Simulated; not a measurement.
Mo3Ir:
```cif
data_IrMo3
_chemical_formula_sum 'Mo3 Ir1'
_space_group_name_H-M_alt 'P 1'
_space_group_IT_number 1
_cell_length_a 3.91395
_cell_length_b 3.91395
_cell_length_c 3.91395
_cell_angle_alpha 90.000
_cell_angle_beta 90.000
_cell_angle_gamma 90.000
loop_
_space_group_symop_operation_xyz
  'x, y, z'
loop_
_atom_site_label
_atom_site_type_symbol
_atom_site_fract_x
_atom_site_fract_y
_atom_site_fract_z
_atom_site_occupancy
Mo1 Mo 0.00000 0.50000 0.50000 1
Mo2 Mo 0.50000 0.50000 0.00000 1
Mo3 Mo 0.50000 0.00000 0.50000 1
Ir1 Ir 0.00000 0.00000 0.00000 1
```

Relaxed with PBEsol.

### Question
Decompose the optical modes at the zone centre into irreducible representations, and say which are infrared and Raman allowed.

### Answer
Point group m-3m: Γ_opt = 2T1u + T2u. Infrared: T1u. Raman: none.

### Question
Assign frequencies (DFPT, DFT-PBEsol with PAW potentials).

### Answer
T1u 138, T2u 168, T1u 252 cm⁻¹.

Space group Pm-3m (Cu3Au type). A made-up cell: these elements were put on the sites of a structure type; neither database checked (COD, Materials Project) lists it. Its standing as an ambient phase is unchecked. Symmetry was held in the PBEsol relaxation; of distortions, only those at the zone centre were tested. No spin polarisation was allowed. As this level gives no gap, phonon frequencies hold no LO–TO term and depend on the k-mesh and smearing (Fermi–Dirac, 0.1 eV here). Scalar-relativistic: spin–orbit coupling is off unless named, which matters more the heavier the elements.

Potentials: the earlier of the program's two PAW sets. The files were generated under PBE; for other functionals the program regenerates the frozen cores, and for LDA and PBEsol the local potential too.
